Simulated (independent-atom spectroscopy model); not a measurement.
## X-ray reflectivity of In₂O₃ / HfN / SrTiO₃

Simulated: specular X-ray reflectivity by Parratt recursion with Névot-Croce roughness and Henke factors; no beam divergence or background; θ is the grazing angle of incidence, not 2θ. Photon energy 8047.8 eV; layers from the top.

```tsv
layer	density (g/cm³)	thickness (nm)	roughness of its top (nm)
In₂O₃	6.6	13.4	0.27
HfN	12.93	25.8	0.13
SrTiO₃	5.12	substrate	0.13
```

(θ (°), log₁₀ R): (0.080, -0.02), (0.110, -0.02), (0.140, -0.03), (0.170, -0.04), (0.200, -0.05), (0.230, -0.06), (0.260, -0.08), (0.290, -0.10), (0.320, -0.13), (0.350, -0.21), (0.380, -0.40), (0.410, -1.21), (0.440, -0.66), (0.470, -0.68), (0.500, -0.90), (0.530, -1.19), (0.560, -2.17), (0.590, -2.04), (0.620, -2.71), (0.650, -1.83), (0.680, -2.09), (0.710, -2.13), (0.740, -1.72), (0.770, -1.89), (0.800, -2.68), (0.830, -2.50), (0.860, -2.51), (0.890, -3.53), (0.920, -2.78), (0.950, -2.64), (0.980, -3.23), (1.010, -2.68), (1.040, -2.35), (1.070, -2.56), (1.100, -3.35), (1.130, -3.12), (1.160, -2.98), (1.190, -3.64), (1.220, -3.55), (1.250, -3.12)

The reflectivity stays below one half from 0.38° on. Away from its ends the grid shows 9 minima deeper than 0.02 in log₁₀ R, and log₁₀ R is -3.1 at 1.25°. Above the critical angle this step would barely resolve the fastest fringes.
